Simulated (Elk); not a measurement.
**MnSe (P63/mmc): Fourier components of the computed spin density**

```
CELL_PARAMETERS angstrom
3.85937 0.00000 0.00000
-1.92968 3.34231 0.00000
0.00000 0.00000 5.97241
ATOMIC_POSITIONS crystal
Mn 0.00000 0.00000 0.00000
Mn 0.00000 0.00000 0.50000
Se 0.66667 0.33333 0.25000
Se 0.33333 0.66667 0.75000
```

The geometry is a structure from the Materials Project, held fixed and not relaxed.

Settings: PBE, 9×9×5 k mesh, Fermi–Dirac smearing of 0.05 eV. Elk is version 11.2.3 with local patches, all-electron APW+lo. Site moments are integrated in spheres about the atoms. Seed fields start moments on Mn1↑, Mn2↑.

Site moments (μB): Mn1 3.98, Mn2 3.98, Se3 0.06, Se4 0.06. Cell moment 8.65 μB.

F_M is the Fourier component of the spin density over the cell (no orbital part, no thermal factor), F_c that of the electron density; indices refer to the reciprocal vectors of the cell shown.

```csv
h k l,equivalent reflections,sin θ/λ (1/Å),size of F_M (μB/cell),size of F_c (e/cell)
0 0 0,1,0.000,8.652,118.00
0 0 1,2,0.084,0.000,0.00
-1 1 0,6,0.150,6.313,12.47
0 0 -2,2,0.167,6.172,16.66
-1 1 1,12,0.171,0.036,49.03
0 1 -2,12,0.225,4.803,62.18
0 0 -3,2,0.251,0.000,0.00
2 -1 0,6,0.259,3.943,83.39
-1 -1 1,12,0.272,0.000,0.00
1 -1 -3,12,0.292,0.012,40.60
0 2 0,6,0.299,3.186,8.32
1 1 -2,12,0.309,3.091,14.81
2 0 -1,12,0.311,?,39.49
0 0 4,2,0.335,2.757,73.71
-2 0 2,12,0.343,2.572,?
-1 -1 3,12,0.361,0.000,0.00
1 0 -4,12,0.367,2.339,6.59
-2 0 3,12,0.391,0.031,35.60
2 1 0,12,0.396,1.860,5.99
1 2 -1,24,0.405,0.017,34.93
0 0 5,2,0.419,0.000,0.00
1 -2 4,12,0.423,?,64.20
1 -3 -2,24,0.430,1.542,44.13
0 -1 -5,12,0.445,0.014,33.02
0 -3 0,6,0.449,1.336,61.76
0 2 -4,12,0.449,1.419,4.80
```

Fill in "size of F_c (e/cell)" for the row "-2 0 2".

51.09.

What belongs in the row "1 -2 4", column "size of F_M (μB/cell)"?

1.661.

What belongs in the row "2 0 -1", column "size of F_M (μB/cell)"?

0.052.

Elk makes no search for lower states. None of this fixes the real material's magnetic order: only patterns that fit the cell were computed, at zero temperature, with a functional that can overstate moments.

Cost: the Elk run behind this (4 atoms in its input) took 2.1 min on 2 threads of Arm Neoverse V1. Command: `OMP_NUM_THREADS=2 elk`. The host was shared with other jobs.
